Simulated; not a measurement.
A starting guess for Te:

```yaml
crystal:
  lattice:
    - [4.45600, 0.00000, 0.00000]
    - [-2.22800, 3.85901, 0.00000]
    - [0.00000, 0.00000, 5.92100]
  atoms:
    - { symbol: Te, position: [0.26360, 0.00000, 0.33333] }
    - { symbol: Te, position: [0.00000, 0.26360, 0.66667] }
    - { symbol: Te, position: [0.73640, 0.73640, 0.00000] }
```

What pressure and largest force component does PBE in a plane-wave PAW code find here?

2.1 GPa and 0.30 eV/Å.

Cell and atoms are relaxed under the start's symmetry. What changes?

The volume grows by 3.7 % and the energy changes by -10 meV/atom; space group P3_121. Structure at the end of this first relaxation, on a coarse k-mesh:
```yaml
crystal:
  lattice:
    - [4.52568, 0.00000, 0.00000]
    - [-2.26284, 3.91935, 0.00000]
    - [0.00000, 0.00000, 5.95211]
  atoms:
    - { symbol: Te, position: [0.26768, 0.00000, 0.33333] }
    - { symbol: Te, position: [0.00000, 0.26768, 0.66667] }
    - { symbol: Te, position: [0.73232, 0.73232, 0.00000] }
```

The cell was relaxed with PBE under the symmetry of its start. A crystal of weakly bound chains computed without a dispersion correction: the cell and the soft elastic constants depend strongly on that. Spin–orbit coupling is left out wherever it is not named.

Potentials: the later of the program's two PAW sets.
